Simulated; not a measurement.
A plane-wave DFT run (scalar-relativistic PAW potentials unless the input names others): input and command.

```yaml
crystal:
  lattice:
    - [4.0997437657, 0.0, 0.0]
    - [0.0, 4.0997437657, 0.0]
    - [0.0, 0.0, 4.0997437657]
  atoms:
    - { symbol: "Y", position: [0.0, 0.0, 0.0] }
    - { symbol: Re, position: [0.0, 0.5, 0.5] }
    - { symbol: Re, position: [0.5, 0.0, 0.5] }
    - { symbol: Re, position: [0.5, 0.5, 0.0] }
basis:
  ecutwfc: 420
kpoints:
  mp_gri: { grid: [10, 10, 10] }
hamiltonian:
  xc: pbe
scf:
  occupations: { method: gaussian, width: 0.1 }
  max_iter: 60
output:
  forces: true
  eigenvalues: true
  stress: true
```

```bash
dft run input.yaml --threads 1 --pin off --max-ram 1331MiB --backend cpu --events-out ev --progress --plain --runs-dir out
```

Task: What will the program do with this input?

Result: The program refuses it, because of a misspelt key (the key kpoints.mp_grid typed as mp_gri). With the key spelt rightly it is accepted.

Abridged log:
```
Error: YAML parse error: error: line 14 column 3: unknown field `mp_gri`, expected one of mp_grid, list, band_path, initial_grid, further_shifts
  --> <input>:14:3
   |
12 |   ecutwfc: 420
13 | kpoints:
14 |   mp_gri: { grid: [10, 10, 10] }
   |   ^ unknown field `mp_gri`, expected one of mp_grid, list, band_path, initial_grid, further_shifts
15 | hamiltonian:
16 |   xc: pbe
   |
```